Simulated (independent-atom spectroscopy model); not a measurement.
LaOF: photoelectron survey

Material: LaOF, density 5.939 g/cm³ (from a cell in the Crystallography Open Database). Peak areas are calculated for a homogeneous solid (computed cross sections, dipole angular factors, TPP-2M paths, tabulated binding energies of the elements, no chemical shifts). The TPP-2M gap parameter is set to 0, which shortens the paths if the solid is an insulator. At this photon energy non-dipole terms are ignored and TPP-2M is extrapolated. Listed are full shells bound by more than 14 eV, with kinetic energy above 150 eV and area above 1 % of the strongest (a doublet is listed only if both partners pass the cuts on binding and kinetic energy, and then whole if its stronger partner passes 1 %); Auger lines and the 2s levels of N, O and F are left out, and shallow levels are bands in real solids.

Input settings:

```yaml
task: "xps"
elements: ["La", "O", "F"]
counts: [1, 1, 1]
density: 5.939   # g/cm^3
photon_energy: 5414.7   # eV
source_analyser_angle: 54.7   # deg
valence_electrons: 22
tpp_gap_parameter: 0.0   # eV
```

Conditions: photon energy 5414.7 eV, 54.7° between source and analyser.

| binding energy (eV) | assignment | relative intensity |
| --- | --- | --- |
| 16.8 | La 5p3/2 | 3.8 |
| 19.3 | La 5p1/2 | 2.2 |
| 34.3 | La 5s | 2.7 |
| 102.5 | La 4d5/2 | 11.7 |
| 105.3 | La 4d3/2 | 8.5 |
| 196.0 | La 4p3/2 | 24.4 |
| 205.8 | La 4p1/2 | 13.6 |
| 274.7 | La 4s | 14.0 |
| 532.0 | O 1s | 8.1 |
| 685.4 | F 1s | 12.8 |
| 836.0 | La 3d5/2 | 58.0 |
| 853.0 | La 3d3/2 | 41.8 |
| 1128.0 | La 3p3/2 | 100.0 |
| 1209.0 | La 3p1/2 | 54.5 |
| 1362.0 | La 3s | 48.0 |
